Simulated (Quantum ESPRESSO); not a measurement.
# K$_{3}$GaF$_{6}$ (changed cell): field gradients at the nuclei

```yaml
crystal:
  lattice:
    - [0.00000, 4.39253, 4.26206]
    - [4.39253, 0.00000, 4.26206]
    - [4.39253, 4.39253, 0.00000]
  atoms:
    - { symbol: K, position: [0.25000, 0.25000, 0.25000] }
    - { symbol: K, position: [0.75000, 0.75000, 0.75000] }
    - { symbol: K, position: [0.50000, 0.50000, 0.50000] }
    - { symbol: Ga, position: [0.00000, 0.00000, 0.00000] }
    - { symbol: F, position: [0.78130, 0.21870, 0.21870] }
    - { symbol: F, position: [0.21870, 0.78130, 0.78130] }
    - { symbol: F, position: [0.21870, 0.78130, 0.21870] }
    - { symbol: F, position: [0.78130, 0.21870, 0.78130] }
    - { symbol: F, position: [0.22075, 0.22075, 0.77925] }
    - { symbol: F, position: [0.77925, 0.77925, 0.22075] }
```
The cell was made here from a computed Materials Project entry: strained by -2 % along the cube axis and by +1 % across it, atoms relaxed (PBE without dispersion, pw.x of a modified build of Quantum ESPRESSO, symmetry kept). The parent is K3GaF6 in Fm-3m; whether this form has been observed was not checked. Stability against distortions was not tested.

Computed: field gradients by a PBE PAW density (pw.x of Quantum ESPRESSO, JTH datasets) with the all-electron reconstruction of Petrilli and co-workers, 22.5 Ha, k-mesh 5×5×5 through Γ.

```tsv
site	site symmetry	Vzz (10²¹ V/m²)	η_Q	∣C_Q∣ (MHz)
K1 (atoms 1, 2)	-4m2	under 0.2	–	under 0.27 (³⁹K)
K2 (atom 3)	4/mmm	-1.36	0.00	1.93 (³⁹K)
Ga (atom 4)	4/mmm	-1.96	0.00	8.12 (⁶⁹Ga)
F1 (atoms 5, 6, 7, 8)	m2m	7.53	0.04	–
F2 (atoms 9, 10)	4mm	7.77	0.00	–
```

Quadrupole moments taken as inputs (sizes, barn, from the tables of PySCF and pymatgen): ³⁹K 0.0585, ⁶⁹Ga 0.171.

Principal values are ordered |Vxx| ≤ |Vyy| ≤ |Vzz|, η = (Vxx − Vyy)/Vzz, and C_Q = eQVzz/h is given by its size. Cores are frozen. Against all-electron runs on small test molecules, this scheme's |Vzz| missed by +10 % on K, −8 % on Ga, −6 to +4 % (−29 % in KF) on F.
